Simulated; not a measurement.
Data:

hypothetical GaN (space group Pnma)

```cif
data_Ga4N4
_chemical_formula_sum 'Ga4 N4'
_space_group_name_H-M_alt 'Pnma'
_space_group_IT_number 62
_space_group_name_Hall '-P 2ac 2n'
_cell_length_a 6.06454
_cell_length_b 3.29546
_cell_length_c 5.40893
_cell_angle_alpha 90.000
_cell_angle_beta 90.000
_cell_angle_gamma 90.000
loop_
_atom_site_label
_atom_site_type_symbol
_atom_site_symmetry_multiplicity
_atom_site_Wyckoff_symbol
_atom_site_fract_x
_atom_site_fract_y
_atom_site_fract_z
_atom_site_occupancy
Ga1 Ga 4 c 0.33212 0.25000 0.09775 1
N1 N 4 c 0.17166 0.25000 0.39972 1
```

This relaxed cell (volume V₀) is scaled evenly in all directions, its shape held. The atoms relax within the cell's symmetry.

All values below come from PBE (plane waves to 420 eV, PAW, scalar-relativistic). k mesh 6×10×6 (Γ-centred), Fermi-Dirac smearing 0.05 eV. E stands for the smeared free energy. Stress and pressure are positive under compression. With the shape held, the modulus is that of even scaling; a crystal free to change shape is softer. GaN was placed on the given prototype; in this space group it isn't among the measured cells at hand, so it is a hypothetical phase, unless it forms under other conditions; the measured ambient cells at hand have space group No. 186 or 216. GaN was relaxed with its symmetry unable to fall. The zero of ΔE is the relaxed starting cell.

The scan covers V/V₀ from 0.900 to 1.100 in 11 points.

What is ΔE at V/V₀ = 0.900?

73.3 meV/atom.

What is ΔE at V/V₀ = 1.100?

50.6 meV/atom.

What pressure does the cell carry at V/V₀ = 0.900?

19.1 GPa.

(Under strain, the slope of the energy per volume gives the stress and its curvature an elastic modulus.)
